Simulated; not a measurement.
## PaSb in the zincblende structure

Level of theory: DFT, PBEsol, scalar-relativistic, collinear spin; plane waves to 420 eV with PAW datasets, Γ-centred 8×8×8 mesh, 0.05 eV Gaussian smearing. The datasets are the program's generated set soft_2.

```xyz
2
Lattice="0.0000 3.4524 3.4524 3.4524 0.0000 3.4524 3.4524 3.4524 0.0000" Properties=species:S:1:pos:R:3 pbc="T T T"
Pa    0.0000    0.0000    0.0000
Sb    1.7262    1.7262    1.7262
```

This is a trial structure: such lanthanide and actinide compounds mostly take the rock-salt structure.

Magnetic state: ferromagnetic, site spin moments Pa 1.33 μB.

The cell above was scaled in volume, its shape and atoms being fixed by the lattice's symmetry. Energies are counted from the cell above.

The cell is relaxed to zero pressure at this level.

```json
{"V (Å³/atom)": "39.502", "ΔE (meV/atom)": "10.52", "P from the stress (GPa)": "2.06"}
{"V (Å³/atom)": "40.325", "ΔE (meV/atom)": "2.61", "P from the stress (GPa)": "0.98"}
{"V (Å³/atom)": "41.148", "ΔE (meV/atom)": "0.00", "P from the stress (GPa)": "0.00"}
{"V (Å³/atom)": "41.971", "ΔE (meV/atom)": "2.21", "P from the stress (GPa)": "-0.89"}
{"V (Å³/atom)": "42.794", "ΔE (meV/atom)": "8.79", "P from the stress (GPa)": "-1.69"}
```

Q: Do the energies and the pressures agree? Compare −ΔE/ΔV between neighbouring points (1 meV/Å³ = 0.1602 GPa) with the mean of their pressures.

A: 
| interval (Å³/atom) | −ΔE/ΔV (GPa) | mean P (GPa) |
| --- | --- | --- |
| 39.50 to 40.32 | 1.5 | 1.5 |
| 40.32 to 41.15 | 0.5 | 0.5 |
| 41.15 to 41.97 | -0.4 | -0.4 |
| 41.97 to 42.79 | -1.3 | -1.3 |
They differ by 0.02 GPa at most.

Q: What do the two routes give for V0, B0 and B0′?

A: A third-order Birch–Murnaghan fit of the energies: V0 = 41.17 Å³/atom, B0 = 47 GPa, B0′ = 3.8. A polynomial of P in ln V, with B = −dP/d ln V at P = 0: V0 = 41.15 Å³/atom, B0 = 47 GPa, B0′ = 4.1.

B0·V0 = 46.8 GPa × 41.17 Å³ = 12.02 eV/atom sets the scale: near the minimum ΔE ≈ ½ B0 V0 x², with x = V/V0 − 1, and a pressure of 0.5 GPa squeezes the volume by about 1 %. At the ends of the curve: x = −4.0 % predicts 9.8 meV/atom and the run gives 10.5; x = +3.9 % predicts 9.4 meV/atom and the run gives 8.8. Compression costs more and expansion less than the parabola says, since the crystal stiffens as it shrinks; B0′ measures that.

Scalar-relativistic only: spin–orbit splittings of the heavy atoms' levels are missing. The run wasn't fully tested for a lower electronic state. Site moments are of spin, integrated over atomic spheres. No antiparallel order was tried. The run is a metal.

Run times: 5 of the runs behind this (inputs of 2 atoms) took 5.6 to 12 s of wall time each (median 6 s), on 4 threads (processor not recorded). The program was a development build.
